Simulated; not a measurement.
**Trial inputs on CoSI**

The reference input for the program (plane-wave DFT with PAW):

```yaml
crystal:
  lattice:
    - [3.075188, -1.774254, 0.0]
    - [3.075188, 1.774254, 0.0]
    - [-1.445951, 0.0, 5.943419]
  atoms:
    - { symbol: Co, position: [0.004062, 0.004062, 0.032008], spin: 3.0 }
    - { symbol: S, position: [0.711995, 0.711995, 0.207964] }
    - { symbol: I, position: [0.276018, 0.276018, 0.760029] }
basis:
  ecutwfc: 420
kpoints:
  mp_grid: { grid: [6, 6, 4] }
hamiltonian:
  xc: pbe
scf:
  occupations: { method: gaussian, width: 0.1 }
  lower_state_search: "off"
output:
  forces: true
  stress: true
  eigenvalues: true
  populations: true
magnetization:
  spin_polarized: true
```

Command:

```bash
dft run input.yaml --threads 1 --pin off --max-ram 1331MiB --backend cpu --events-out ev --progress --plain --runs-dir out
```

The run converges in 20 SCF iterations on 47 irreducible k-points: pressure 0.06 GPa, largest force 0.071 eV/Å, no gap, cell moment 0.00 μB. It warns that the starting moments were lost.

Settings here are deliberately varied, not converged. Each trial's input is given as a difference from the reference's; energies are extrapolated to zero smearing where there is one, and pressure is positive in compression.

**Question.** Trial 1:

```diff
 crystal:
   atoms:
-    - { symbol: Co, position: [0.004062, 0.004062, 0.032008], spin: 3.0 }
+    - { symbol: Co, position: [0.004062, 0.004062, 0.032008] }
 basis:
-  ecutwfc: 420
+  ecutwfc: "22 Ry"
 kpoints:
-  mp_grid: { grid: [6, 6, 4] }
+  mp_grid: { kspacing: 0.93 }
 hamiltonian:
+  dispersion: rvv10
 scf:
-  lower_state_search: "off"
+  max_iter: 94
 output:
-  populations: true
-magnetization:
-  spin_polarized: true
```

What does the program give?

**Answer.** The program refuses the input:

```text
Error: inconsistent input (hamiltonian.dispersion, hamiltonian.xc): `dispersion: rvv10` has no transferable b for PBE exchange — Sabatini et al. (2013) fitted b=6.3 to rPW86, and the PBE refits of Peng & Perdew (2017) are task-dependent (b=6.6 S22 / b=10.0 layered). Use `xc: {exchange: rpw86 …
```

Next try, with these keys changed back:

```diff
 hamiltonian:
-  dispersion: rvv10
```

The run converges in 9 SCF iterations on 8 irreducible k-points: energy 219 meV per atom above the reference, pressure 0.56 GPa, largest force 0.088 eV/Å, no gap. It warns that the cutoff lies under the recommended one, 420 eV for these potentials.

**Question.** Trial 2:

```diff
 crystal:
   atoms:
-    - { symbol: Co, position: [0.004062, 0.004062, 0.032008], spin: 3.0 }
+    - { symbol: Co, position: [0.004062, 0.004062, 0.032008] }
 basis:
-  ecutwfc: 420
+  ecutwfc: "27 Ry"
+  xc_grid: 1
 kpoints:
-  mp_grid: { grid: [6, 6, 4] }
+  mp_grid: { kspacing: 1.5 }
 scf:
-  occupations: { method: gaussian, width: 0.1 }
-  lower_state_search: "off"
+  occupations: { method: cold, width: 0.006 }
 output:
-  populations: true
-magnetization:
-  spin_polarized: true
```

What happens?

**Answer.** The run converges in 10 SCF iterations on 3 irreducible k-points: energy 149 meV per atom above the reference, pressure 1.36 GPa, largest force 1.880 eV/Å, gap on the sampled k-points 0.30 eV (the reference is a metal, so it comes from the sampling or the changed settings). It warns that the cutoff lies under the recommended one, 420 eV for these potentials.